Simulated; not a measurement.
### Question
ZrIr$_{3}$ (Cu3Au type, Pm-3m) is relaxed with the unnamed program at the PBE level (PAW). What lattice parameters of the conventional cell result?

### Answer
a = 3.977 Å.

The first step of the workflow began from a Materials Project structure, measured or hypothetical; the Crystallography Open Database files this formula in space group No. 221, but the cells were not matched. Whether it is the stable phase at ambient conditions was not checked. The cell was relaxed with PBE under the symmetry of its start; of distortions, only those at the zone centre were tested. The run is not spin-polarised. Spin–orbit coupling is left out wherever it is not named.

Potentials: the later of the program's two PAW sets.
